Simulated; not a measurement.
# InP: what symmetry allows forces and stress to be

```
CELL_PARAMETERS angstrom
4.05290 0.00000 0.00000
-2.02645 3.50992 0.00000
0.00000 0.00000 7.26653
ATOMIC_POSITIONS crystal
In 0.66667 0.33333 0.45357
In 0.33333 0.66667 0.05457
P 0.66667 0.33333 0.88049
P 0.33333 0.66667 0.36136
```

Method: DFT PBE, scalar-relativistic, plane waves, PAW.

Plane waves to 420 eV, a k mesh through Γ of 12×12×6 on the computed 4-atom cell and Gaussian smearing (0.05 eV); no spin polarisation.

This distorted cell has space group P3m1, with 6 operations.

**Question.** Without a calculation: in which directions can each atom feel a force?

**Answer.** A force must be left unchanged by every operation that keeps its atom in place, so it lies in the space that those operations leave fixed. Atoms that the group maps onto each other feel forces of one size.
```tsv
atom	site symmetry	operations at the site	equivalent to atom	allowed force (Cartesian)
In1	3m.	6	1	along (0.00, 0.00, 1.00)
In2	3m.	6	2	along (0.00, 0.00, 1.00)
P3	3m.	6	3	along (0.00, 0.00, 1.00)
P4	3m.	6	4	along (0.00, 0.00, 1.00)
```

That leaves 4 independent force components of 12, tied by 1 condition that the forces sum to zero, so 3 remain. A relaxation in this cell that keeps the symmetry moves the atoms in these directions alone.

**Question.** And the stress tensor?

**Answer.** It must be invariant under the point group, which leaves 2 independent components: yz, xz, xy vanish; xx = yy.

**Question.** Do the computed values obey this?

**Answer.** Yes. Forces (eV/Å):
```
In1  0.000  0.000  2.462
In2  0.000  0.000 -6.032
P3   0.000  0.000  0.392
P4   0.000  0.000  3.179
```

Stress (GPa, compression positive, xx yy zz yz xz xy): 5.82 5.82 7.62 0.00 0.00 0.00. The program imposes the same operations on density, forces and stress, so this confirms the analysis and is no independent test of the calculation.

This wurtzite form isn't the usual stable structure of the compound.

The PBE single point behind this (4 atoms in its input) took 28 s of wall time on one thread (processor not recorded). The command was `dft run input.yaml --threads 1 --pin off --max-ram 1331MiB --backend cpu --events-out ev --progress --plain --runs-dir out`. The program was a development build.
